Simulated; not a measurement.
A decomposition energy, worked out: InSb2As3

These are results of DFT PBE, scalar-relativistic, plane waves, PAW, not measurements. Settings: cutoff 420 eV, Γ-centred meshes spaced at most about 0.3 Å⁻¹, and about 0.25 Å⁻¹ or finer for metals (2π included), Gaussian smearing. No spin polarisation.

The zero of energy is the elements' standard structures at the same level; no fitted shifts are applied.

Temperature and zero-point effects are left out. Spin–orbit coupling, which can matter for Sb, is left out. The reference form of As is held partly by dispersion forces, which this level lacks.

A trial structure of InSb2As3 (reached from: Lu2Al3Fe type (R-3m); relaxed: space group R-3m (No. 166), a = 5.689 Å, c = 16.992 Å) has a formation energy of 0.337 eV/atom. It holds Sb–Sb pairs (shortest 2.86 Å). At its composition the lowest mixture among the elements and 9 reference phases computed alike (others may be missing) consists of these:

```tsv
phase	source	ΔE_f (eV/atom)
InAs (F-43m)	Materials Project	-0.244
SbAs (R3m)	Materials Project	-0.010
```

Question: Write the balanced decomposition and find its energy per atom, per formula unit and per mole of formula units.

Answer: Balancing In, Sb and As gives InSb2As3 → InAs + 2 SbAs. The left side holds 6 atoms, and the products take 2/6 (InAs) and 4/6 (SbAs) of them. The mixture therefore lies at 2/6 × (-0.244) + 4/6 × (-0.010) = -0.088 eV/atom. The reaction energy is -0.088 − (0.337) = -0.425 eV/atom. Times 6 atoms that is -2.550 eV per InSb2As3, and times 96.485 it is -246 kJ per mole of InSb2As3. Decomposition is downhill, so the trial structure is unstable against this mixture.
